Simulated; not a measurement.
## Two-dimensional Ta2NTe2, first-principles data

Ta$_{2}$NTe$_{2}$:
```yaml
crystal:
  lattice:
    - [3.44748, 0.00000, 0.00000]
    - [-1.72374, 2.98560, 0.00000]
    - [0.00000, 0.00000, 38.00000]
  atoms:
    - { symbol: Te, position: [0.33333, 0.66667, 0.42022] }
    - { symbol: Ta, position: [0.66667, 0.33333, 0.47301] }
    - { symbol: N, position: [0.00000, 0.00000, 0.50000] }
    - { symbol: Ta, position: [0.33333, 0.66667, 0.52699] }
    - { symbol: Te, position: [0.66667, 0.33333, 0.57978] }
```
The layer is periodic in x and y and isolated along z.

Method: plane-wave PAW r²SCAN+D4. Lattice and atoms are relaxed at this level; other levels are named.

**Structure**

```json
{
  "In-plane lattice": "a = 3.447 Å",
  "distance_between_the_outermost_nuclei": "6.06 Å"
}
```

**Electronic structure**

```json
{
  "electronic_character": "metallic",
  "work_function": "4.03 eV",
  "Gap with spin–orbit coupling": "none"
}
```

**Charges**

```json
{
 "bader_charges": "Te -0.58, Ta +1.48, N -1.78 e"
}
```

Space group P-3m1 (M2XT2 MXene (fcc sites)-type). The layer was typed in or built on a layer type; whether it exists free-standing was not checked. The r²SCAN+D4 relaxation kept the symmetry of its start; its stability against distortions is not shown here. The workflow began spin-polarised and lost its moments. Scalar-relativistic: spin–orbit coupling is off unless named, which matters more the heavier the elements.

Potentials: the later of the program's two PAW sets.
